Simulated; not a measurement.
Sr3AsN (anti-perovskite, Pm-3m) is relaxed with PBE (plane waves, PAW). What lattice parameters of the conventional cell result?

a = 5.113 Å.

Is it a metal or does it have a gap at this level?

A gap of 0.45 eV, direct.

The first step of the workflow began from a Materials Project structure, measured or hypothetical; the Crystallography Open Database copy checked does not list it. Its standing as an ambient phase is unchecked. The cell was relaxed with PBE under the symmetry of its start; whether a distortion lowers the energy is not shown. Spin–orbit coupling is left out wherever it is not named.

Potentials: the later of the program's two PAW sets.
